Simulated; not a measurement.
Formation energies at 0 K from DFT-PBEsol with PAW potentials, against the elements in the same set-up, with no fitted corrections:

| phase | ΔH_f (eV/atom) |
|---|---|
| SiC3, P-4m2 (C on 1a, C on 2g, Si on 1c) | 0.426 |
| SiC, 4H polytype | -0.263 |
| SiC2, P4_2/mmc (Si on 2e, C on 4i) | 0.431 |

Which mixture of these phases and the elements is lowest in energy at the composition SiC2, and what is its formation energy per atom?

The lowest competing mixture is 0.67 SiC + 0.33 C (fractions of atoms) at -0.175 eV/atom, so SiC2, with its positive formation energy, lies far above it and would decompose. The full set behind this holds at least three quarters of the ordered compounds of these elements in the selection from the Crystallography Open Database that was checked; others could change the result.

Typed or built starts, not in the databases checked: SiC2, P4_2/mmc (Si on 2e, C on 4i); SiC3, P-4m2 (C on 1a, C on 2g, Si on 1c). All cells were relaxed under the symmetry of their starts (and spin orders); stability against distortions was not tested throughout.

Potentials: the earlier of the program's two PAW sets. The files were generated under PBE; for other functionals the program regenerates the frozen cores, and for LDA and PBEsol the local potential too.

Formation energies count from the lowest solids of the elements computed at the same level, not from gases.
